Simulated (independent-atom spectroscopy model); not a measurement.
Line intensities are computed for a thin foil, without absorption or detector efficiency. Only a fixed set of main lines is modelled (Kα, Kβ; from Sc Lℓ, Lη, Lα, Lβ1-4,6,15, Lγ1-3; from Gd Mα and Mβ, which are rough), and Siegbahn partners within 80 eV are merged at their weighted mean. Lines under 0.5 % are left out. Conditions: 80 keV beam, spectrum up to 40 keV.

Q: Every element of the compound shows at least one peak. Which elements are present, and in what ratio?

```tsv
energy (keV)	relative intensity
0.743	7.4
0.760	1.9
0.851	100.0
0.868	27.5
0.940	5.3
1.487	52.5
1.554	0.69
7.472	88.2
8.265	12.0
```

In this model the signal per atom, relative to the largest, is 1.00 for the peak at 0.851, 0.875 for the peak at 1.487.

A: Al₃Ni₅. Assignments: 0.743 Ni Lℓ, 0.760 Ni Lη, 0.851 Ni Lα1,2, 0.868 Ni Lβ1, 0.940 Ni Lβ3,4, 1.487 Al Kα1,2, 1.554 Al Kβ1,3, 7.472 Ni Kα1,2, 8.265 Ni Kβ1,3. Intensity over signal per atom gives Ni 100.0/1.00 ≈ 100, Al 52.5/0.875 ≈ 60, in the ratio 5 : 3.
